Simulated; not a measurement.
Phonons of HgF2 (fluorite) at Γ, L = (0.5, 0.0, 0.0), X = (0.5, 0.5, 0.0).

HgF2 (fluorite)

```
HgF2
1.0
    0.00000     2.72655     2.72655
    2.72655     0.00000     2.72655
    2.72655     2.72655     0.00000
Hg F
1 2
Direct
  0.00000   0.00000   0.00000
  0.75000   0.75000   0.75000
  0.25000   0.25000   0.25000
```

Method: LDA (plane waves to 420 eV, PAW, scalar-relativistic). Harmonic phonons by density-functional perturbation theory on a 8×8×8 k mesh, in cm⁻¹; i marks imaginary ones, q is in fractions of the reciprocal vectors of the cell shown, and the three acoustic modes at Γ are left out. The non-analytic (LO-TO) term is not included, so polar modes at Γ have their transverse values. This mesh is coarse for a metal or narrow-gap crystal: a denser one can move the values by 10 % and more. HgF2 was relaxed with its symmetry unable to fall. Spin-orbit coupling is left out, though Hg is heavy.

| q | wavenumbers (cm⁻¹) |
|---|---|
| Γ | 206 (×3), 249 (×3) |
| L = (0.5, 0.0, 0.0) | 58 (×2), 133, 201 (×2), 270 (×2), 271, 341 |
| X = (0.5, 0.5, 0.0) | 72 (×2), 96 (×2), 107, 143, 331 (×2), 382 |

Highest mode: 382 cm⁻¹ at X = (0.5, 0.5, 0.0).
